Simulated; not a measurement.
A starting guess for V2SiB2:

```
CELL_PARAMETERS angstrom
      2.94540     0.00000     0.00000
     -1.47270     2.55079     0.00000
      0.00000     0.00000     7.59080
ATOMIC_POSITIONS crystal
  V  0.33333 0.66667 0.69940
  V  0.33333 0.66667 0.30060
  Si 0.00000 0.00000 0.00000
  B  0.00000 0.00000 0.50000
  B  0.66667 0.33333 0.50000
```

Spin-polarised; directions of the starting spins, atom by atom: ↑ ↑ 0 0 0.

**Question.** What pressure and largest force component does r²SCAN (plane waves, PAW) find here?

**Answer.** -13.8 GPa and 1.06 eV/Å.

**Question.** Cell and atoms are relaxed under the start's symmetry. What changes?

**Answer.** The volume shrinks by 11.7 % and the energy changes by -214 meV/atom; space group P-6m2. Structure at the end of this first relaxation, on a coarse k-mesh:
```
CELL_PARAMETERS angstrom
      2.97836     0.00000     0.00000
     -1.48918     2.57934     0.00000
      0.00000     0.00000     6.55244
ATOMIC_POSITIONS crystal
  V  0.33333 0.66667 0.72231
  V  0.33333 0.66667 0.27769
  Si 0.00000 0.00000 0.00000
  B  0.00000 0.00000 0.50000
  B  0.66667 0.33333 0.50000
```

The start of the workflow was typed in or built on a structure type; neither database checked (COD, Materials Project) lists it. Its standing as an ambient phase is unchecked. Symmetry was held in the r²SCAN relaxation; its stability against distortions is not shown here. The workflow began spin-polarised and lost its moments.

Potentials: the earlier of the program's two PAW sets. The files were generated under PBE; for other functionals the program regenerates the frozen cores, and for LDA and PBEsol the local potential too.
